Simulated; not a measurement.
TePd:
```yaml
crystal:
  lattice:
    - [1.89570, -5.19926, 0.00000]
    - [1.89570, 5.19926, 0.00000]
    - [0.00000, 0.00000, 4.03955]
  atoms:
    - { symbol: Te, position: [0.64051, 0.35949, 0.25000] }
    - { symbol: Pd, position: [0.90262, 0.09738, 0.25000] }
    - { symbol: Te, position: [0.35949, 0.64051, 0.75000] }
    - { symbol: Pd, position: [0.09738, 0.90262, 0.75000] }
```

Relaxed with PBEsol. Special points in fractions of this cell's reciprocal vectors: Γ (0.000, 0.000, 0.000); Y (-0.500, 0.500, 0.000); C0 (-0.283, 0.717, 0.000); Σ0 (0.283, 0.283, 0.000); Z (0.000, 0.000, 0.500); A0 (0.283, 0.283, 0.500); E0 (-0.283, 0.717, 0.500); T (-0.500, 0.500, 0.500); S (0.000, 0.500, 0.000); R (0.000, 0.500, 0.500).

Task: List the band energies nearest the Fermi level at these points for DFT-PBEsol with PAW potentials.

Result: In eV from the Fermi level; about four levels below and three above (degenerate sets whole), none deeper than 8.9 eV; points with the same levels are listed once.

| k | below | above |
|---|---|---|
| Γ | -2.07 -2.00 -0.71 -0.66 | 0.17 0.17 2.80 |
| Y | -1.72 -1.00 -0.18 -0.06 | 0.58 3.39 5.13 |
| C0 | -2.28 -2.13 -2.11 -0.09 | 1.65 1.66 1.85 |
| Z | -2.43 -2.43 -0.28 -0.28 | 1.99 1.99 4.59 4.59 |
| A0 | -2.17 -2.17 -1.68 -1.68 | 0.04 0.04 3.19 3.19 |
| T | -2.74 -2.74 -1.80 -1.80 | 1.50 1.50 1.94 1.94 |
| S | -2.22 -2.10 -1.93 -0.32 | 0.58 1.62 1.64 |
| R | -1.92 -1.92 -0.45 -0.45 | 3.29 3.29 5.88 5.88 |

Space group Cmcm. The start of the workflow was typed in or built on a structure type; neither database checked (COD, Materials Project) lists it. COD files the formula under space group No. 194, so this cell is another polymorph or a model. Whether it is the stable phase at ambient conditions was not checked. The PBEsol relaxation kept the symmetry of its start; its stability against distortions is not shown here. The run is not spin-polarised. Spin–orbit coupling is left out wherever it is not named.

Potentials: the earlier of the program's two PAW sets. The files were generated under PBE; for other functionals the program regenerates the frozen cores, and for LDA and PBEsol the local potential too.
